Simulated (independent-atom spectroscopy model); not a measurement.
X-ray reflectivity of InP / BaTiO₃ / Rh / SrTiO₃

Calculated: specular X-ray reflectivity by Parratt recursion with Névot-Croce roughness and Henke factors; no beam divergence or background; θ is the grazing angle of incidence, not 2θ. Photon energy 10000 eV; layers from the top.

| layer | density (g/cm³) | thickness (nm) | roughness of its top (nm) |
| --- | --- | --- | --- |
| InP | 4.29 | 21.1 | 0.53 |
| BaTiO₃ | 5.57 | 31.4 | 0.79 |
| Rh | 11.05 | 3.99 | 0.24 |
| SrTiO₃ | 5.12 | substrate | 0.94 |

```
θ (°)  log₁₀ R
 0.06    -0.01
 0.07    -0.02
 0.08    -0.02
 0.09    -0.02
  0.1    -0.02
 0.11    -0.03
 0.12    -0.03
 0.13    -0.04
 0.14    -0.04
 0.15    -0.04
 0.16    -0.05
 0.17    -0.06
 0.18    -0.06
 0.19    -0.08
  0.2    -0.09
 0.21    -0.11
 0.22    -0.15
 0.23    -0.23
 0.24    -0.46
 0.25    -1.63
 0.26    -0.94
 0.27    -0.86
 0.28    -0.96
 0.29    -0.70
  0.3    -0.92
 0.31    -2.32
 0.32    -1.38
 0.33    -1.08
 0.34    -1.37
 0.35    -2.08
 0.36    -1.39
 0.37    -1.11
 0.38    -1.20
 0.39    -1.71
  0.4    -2.56
 0.41    -1.54
 0.42    -1.25
 0.43    -1.27
 0.44    -1.56
 0.45    -2.14
 0.46    -2.01
 0.47    -1.64
 0.48    -1.57
 0.49    -1.76
  0.5    -2.20
 0.51    -2.24
 0.52    -1.83
 0.53    -1.65
 0.54    -1.70
 0.55    -1.97
```

The reflectivity stays below one half from 0.24° on. Away from its ends the grid shows 7 minima deeper than 0.02 in log₁₀ R, and log₁₀ R is -2.0 at 0.55°.
